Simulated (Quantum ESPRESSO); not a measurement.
Field gradients of MgSe from PBE PAW (JTH datasets; density from pw.x of a modified build of Quantum ESPRESSO, gradients reconstructed from it by a script), 20 Ha, k-mesh 6×6×4 through Γ:

```
CELL_PARAMETERS angstrom
      4.26368     0.00000     0.00000
     -2.13184     3.69246     0.00000
      0.00000     0.00000     6.68039
ATOMIC_POSITIONS crystal
  Mg 0.66667 0.33333 0.49446
  Mg 0.33333 0.66667 0.99446
  Se 0.66667 0.33333 0.88054
  Se 0.33333 0.66667 0.38054
```
The cell was made here from a computed Materials Project entry: strained by -2 % along the unique axis and by +1 % across it, atoms relaxed (PBE without dispersion, pw.x of Quantum ESPRESSO, symmetry kept). The parent is MgSe in P6₃mc; whether this form has been observed was not checked. Stability against distortions was not tested.

Vzz is the sum of three terms, each taken along its main axis: the smooth valence density, the ions (nucleus and frozen core) with the augmentation charges of all other spheres, and the all-electron minus smooth density in the atom's own sphere. The split hangs on the datasets.  Cores are frozen. Se had no test against all-electron runs.

```
site             smooth valence density  ions and other spheres  own sphere  Vzz (a.u.)
---------------  ----------------------  ----------------------  ----------  ----------
Se (atoms 3, 4)                  -0.005                   0.002         [?]         [?]
```

Complete the blanks.


- Se (atoms 3, 4), own sphere: -0.140
- Se (atoms 3, 4), Vzz (a.u.): -0.143
